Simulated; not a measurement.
SiO$_{2}$ in space group Pn-3m (No. 224; Si on 2a, O on 4b) at seven volumes, PBEsol (plane waves, PAW), scaled uniformly. One row is withheld.

```tsv
V (Å³/atom)	P (GPa)
8.221	32.89
8.492	20.22
8.763	?
9.034	0.00
9.305	-8.02
9.576	-14.91
9.847	-20.80
```

**Question.** Fit the shown pressures and predict the withheld one.

**Answer.** Third-order Birch–Murnaghan: P = (3/2)B₀(x^(7/2) − x^(5/2))[1 + (3/4)(B′ − 4)(x − 1)] with x = (V₀/V)^(2/3). Least squares on the six rows gives V₀ = 9.034 Å³/atom, B₀ = 287.8 GPa, B′ = 4.07. At V = 8.763, x = 1.0205 and P = 9.33 GPa. The run itself gave 9.34 GPa.

The first step of the workflow began from a Materials Project structure, measured or hypothetical; the Crystallography Open Database copy checked does not list it. It is not the phase usual at ambient conditions (α-quartz, space group No. 152 or 154 by handedness). The cell was relaxed with PBEsol under the symmetry of its start; whether a distortion lowers the energy is not shown.

Potentials: the earlier of the program's two PAW sets. The files were generated under PBE; for other functionals the program regenerates the frozen cores, and for LDA and PBEsol the local potential too.
